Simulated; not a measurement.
Input:

Input:
```yaml
crystal:
  lattice:
    - [0.0, 2.7736052719, 2.7736052719]
    - [2.7736052719, 0.0, 2.7736052719]
    - [2.7736052719, 2.7736052719, 0.0]
  atoms:
    - { symbol: Hg, position: [0.0, 0.0, 0.0] }
    - { symbol: F, position: [0.75, 0.75, 0.75] }
    - { symbol: F, position: [0.25, 0.25, 0.25] }
kpoints:
  mp_grid: { grid: [9, 9, 9] }
hamiltonian:
  xc: r2scan
  pseudopotentials: { kind: paw }
scf:
  occupations: { method: gaussian, width: 0.01 }
relax:
  f_tol: 0.01
  max_steps: 60
  cell: { stress_tol: 0.015 }
output: { eigenvalues: true }
```

Output (shortened):

```
Pseudopotential: Hg, paw, valence charge 20
Pseudopotential: F, paw, valence charge 7
Functional definition: r2SCAN
Crystal: 3 atoms, lattice volume = 42.674 Å³
Basis set: ecut = 500 eV, 1067 PW (Γ), exchange–correlation on 120×120×120 points (64 copies of the dense FFT grid, shifted against one another)
Bands: 21, of which v1, the nominal top of the filled ones, is band 17 counted from 1 (16 counted from 0)
Symmetry: 48 space group operations
Space group: Fm-3m (ITA 225), of the structure as read, at distance tolerance 3.5e-5 Å
k-points: 35 of 729
SCF iter   1: F=—  HF=-15446.353109 eV  |F-HF|=—  |Δ(HF+E_count)|=         —  Δρ=1.31e-2  dr2=5.37e-2  dr2_τ=1.17e-1  ethr=1.77e-3  ⟨swp⟩=5.0  Hψ=3146  notcnv=0
preconditioner: auto → none
SCF iter   2: F=—  HF=-15446.375592 eV  |F-HF|=—  |Δ(HF+E_count)|=   2.25e-2  Δρ=7.76e-3  dr2=8.91e-3  dr2_τ=2.69e-3  ethr=1.58e-4  ⟨swp⟩=2.1  Hψ=1612  notcnv=0
SCF iter   3: F=—  HF=-15446.374281 eV  |F-HF|=—  |Δ(HF+E_count)|=   1.31e-3  Δρ=2.92e-3  dr2=1.65e-3  dr2_τ=4.05e-4  ethr=2.62e-5  ⟨swp⟩=2.4  Hψ=1331  notcnv=0
SCF iter   4: F=—  HF=-15446.374207 eV  |F-HF|=—  |Δ(HF+E_count)|=   7.37e-5  Δρ=1.08e-3  dr2=2.18e-4  dr2_τ=4.21e-5  ethr=4.86e-6  ⟨swp⟩=2.5  Hψ=1064  notcnv=0
SCF iter   5: F=—  HF=-15446.374187 eV  |F-HF|=—  |Δ(HF+E_count)|=   2.06e-5  Δρ=1.64e-4  dr2=4.66e-6  dr2_τ=1.17e-6  ethr=6.41e-7  ⟨swp⟩=3.0  Hψ=1392  notcnv=0
SCF iter   6: F=—  HF=-15446.374202 eV  |F-HF|=—  |Δ(HF+E_count)|=   1.54e-5  Δρ=3.25e-5  dr2=3.37e-7  dr2_τ=3.13e-8  ethr=1.37e-8  ⟨swp⟩=2.8  Hψ=1332  notcnv=0
SCF iter   7: F=-15446.374202 eV  HF=-15446.374202 eV  |F-HF|=7.89e-10  |Δ(HF+E_count)|=   3.60e-8  Δρ=3.06e-6  dr2=2.61e-9  dr2_τ=2.47e-10  ethr=2.94e-10  ⟨swp⟩=5.0  Hψ=2972  notcnv=0
SCF 1 converged in 7 iterations: F = -15446.374202 eV  dr2 = 2.61e-9
relax step   1: F+E_penalty+E_count = -15446.37420206 eV  Δ(F+E_penalty+E_count) = +0.000e0 eV  max|allowed force component| = 6.168e-18 eV/Å  Δτ_max = 0.0000 Å  P = +0.003 GPa  Ω = 42.674 Å³  (7 SCF iters, dr2 threshold 1.00e-7 eV, accepted)
Crystal: 3 atoms, lattice volume = 42.674 Å³
iter 1 solved again at ethr=5.15e-8 eV; its pass at ethr=3.10e-3 eV (dr2=1.75e-5 eV) is discarded
SCF iter   1: F=—  HF=-15446.374194 eV  |F-HF|=—  |Δ(HF+E_count)|=         —  Δρ=3.16e-6  dr2=2.66e-9  dr2_τ=2.56e-10  ethr=5.15e-8  ⟨swp⟩=3.0  Hψ=5196  notcnv=0
preconditioner: auto → none
SCF iter   2: F=—  HF=-15446.374202 eV  |F-HF|=—  |Δ(HF+E_count)|=   8.00e-6  Δρ=1.72e-6  dr2=5.27e-10  dr2_τ=1.25e-10  ethr=7.83e-12  ⟨swp⟩=2.1  Hψ=1333  notcnv=0
SCF iter   3: F=—  HF=-15446.374202 eV  |F-HF|=—  |Δ(HF+E_count)|=  2.73e-11  Δρ=6.49e-7  dr2=1.03e-10  dr2_τ=2.43e-11  ethr=1.55e-12  ⟨swp⟩=2.0  Hψ=1181  notcnv=0
SCF iter   4: F=—  HF=-15446.374202 eV  |F-HF|=—  |Δ(HF+E_count)|=  4.00e-11  Δρ=3.39e-7  dr2=2.28e-11  dr2_τ=4.93e-12  ethr=1.00e-12  ⟨swp⟩=1.0  Hψ=735  notcnv=0
SCF iter   5: F=-15446.374202 eV  HF=-15446.374202 eV  |F-HF|=7.28e-12  |Δ(HF+E_count)|=  1.27e-11  Δρ=9.26e-8  dr2=1.48e-12  dr2_τ=3.71e-13  ethr=1.00e-12  ⟨swp⟩=4.0  Hψ=3112  notcnv=0
SCF 2 converged in 5 iterations: F = -15446.374202 eV  dr2 = 1.48e-12
relax step   2: F+E_penalty+E_count = -15446.37420206 eV  Δ(F+E_penalty+E_count) = -1.028e-9 eV  max|allowed force component| = 6.939e-18 eV/Å  Δτ_max = 0.0000 Å  P = +0.002 GPa  Ω = 42.674 Å³  stress off target by 2.41e-3 GPa  SCF on the basis re-selected at …
basis re-selected at this cell: Δ(F+E_penalty+E_count) = -1.028e-9 eV, ΔP =  0.000 GPa vs the last step
the relaxation is at rest under the 48 symmetry operations that the run kept from its start: a minimum is not shown …
SCF converged after 5 iterations
Stability not checked: this state was not tested for a lower state beside it, because too few of the mixer's solves of this state at the end of the SCF gave a …
Free energy (F): -15446.374202 eV
Harris-Foulkes:  -15446.374202 eV  (|F-HF|=7.28e-12)
Internal energy: -15446.374202 eV  (E = F + TS)
E sigma→0 (E₀):  -15446.374202 eV
Fermi energy:    7.111695 eV
--- Per-component energies (eV) ---
  E_band       = -522.962350
  E_kinetic    = 1015.882603
  E_local      = -3836.418649  (includes V_loc(G=0)·N_el)
  E_nonlocal   = 225.672052
  E_hartree    = 1575.000075
  E_xc         = -363.358718
  E_vxc        = -515.981966  (∫ρ·V_xc dr)
  E_paw        = -10377.973019  (= ΣΔE_a)
  E_vpaw       = -597.899288  (= ΣTr[D̂ρ^β])
  E_aug_tail   = 0.002280  (compensation charges beyond the density's cutoff)
  E_vtau       = 35.780513  (kinetic-family band-sum trace: ∫τ·v_τ [+ j·A + Jᵃ·Aᵃ] dr)
  E_ewald      = -3684.969117
  E_core_change = -0.211711  (= ΣΔE_core)
  E_smearing   =  0.000000  (= −TS)
  E_closure    = 0.000000  (closes the sum)
  Σ components = -15446.374202   (vs F -15446.374202, Δ=0.00e0)
  [band-id]    e_kinetic+e_local+e_nonlocal+2·e_hartree+e_vxc+e_vpaw+e_augmentation_tail+e_vtau = -522.962304   (vs E_band -522.962350, Δ=4.62e-5)
--- Forces (eV/Å), atoms counted from 1 ---
  atom   1  Hg     0.00000000     0.00000000     0.00000000
  atom   2  F      0.00000000     0.00000000     0.00000000
  atom   3  F      0.00000000     0.00000000     0.00000000
  max |Σ_I F_I| component: 1.39e-17 eV/Å
--- Stress (GPa, compression-positive) ---
        0.002414       0.000000       0.000000
        0.000000       0.002414       0.000000
        0.000000       0.000000       0.002414
  P = ⅓ Tr σ = 0.0024 GPa (0.024 kbar)
--- Band table (eV; the first three rows and the last of 35) ---
  k-point 0: bands = ["-106.9424", "-54.8868", "-54.8868", "-54.8868", "-15.8375", "-14.9711", "1.2021", "1.2021", "1.2021", "3.0675", "3.0675", "4.8928", "4.8928", "4.8928", "6.3635", "6.3635", "6.3635", "7.8598", "19.0521", "19.0521", "19.0521"]
  k-point 1: bands = ["-106.9424", "-54.8870", "-54.8868", "-54.8868", "-15.8049", "-14.9980", "1.2590", "1.2590", "1.3496", "3.0300", "3.0300", "4.4978", "4.8722", "4.8722", "6.2013", "6.3289", "6.3289", "8.3767", "18.1278", "19.2274", "19.2274"]
  k-point 2: bands = ["-106.9424", "-54.8877", "-54.8869", "-54.8869", "-15.7152", "-15.0722", "1.4028", "1.4028", "1.7690", "2.9715", "2.9715", "3.8094", "4.7550", "4.7550", "5.6833", "6.2711", "6.2711", "9.4788", "16.8429", "19.6948", "19.6948"]
  k-point 34: bands = ["-106.9424", "-54.8885", "-54.8882", "-54.8876", "-15.3848", "-15.3342", "1.7277", "1.9505", "2.4003", "2.6602", "2.8101", "3.3942", "4.2098", "4.5385", "5.0975", "5.3229", "6.2272", "12.1993", "16.9384", "18.2904", "18.3606"]
--- Relaxed structure (1 steps of the walk, 1 accepted, 1 SCFs on fresh bases) ---
  F+E_penalty+E_count = -15446.37420206 eV   max|allowed force component| = 6.939e-18 eV/Å   (the final SCF, on the basis selected at the relaxed cell)
  cell:  # Å, volume = 42.6741 Å³
    - [0.0, 2.7736052719, 2.7736052719]
    - [2.7736052719, 0.0, 2.7736052719]
    - [2.7736052719, 2.7736052719, 0.0]
  atoms:
    - { symbol: Hg, position: [0.0, 0.0, 0.0] }
    - { symbol: F, position: [0.7500000000000001, 0.7500000000000001, 0.7500000000000001] }
    - { symbol: F, position: [0.25, 0.25, 0.25] }
```

Cost: about 10 core-seconds (a rough figure) on shared cores.

The workflow started from a Materials Project entry (that database holds measured and hypothetical structures alike); the Crystallography Open Database files this formula in space group No. 225, but the cells were not matched. Its standing as an ambient phase is unchecked. The r²SCAN relaxation kept the symmetry of its start; its stability against distortions is not shown here. Scalar-relativistic: spin–orbit coupling is off unless named, which matters more the heavier the elements.

Potentials: the later of the program's two PAW sets.

The program is a plane-wave DFT code.
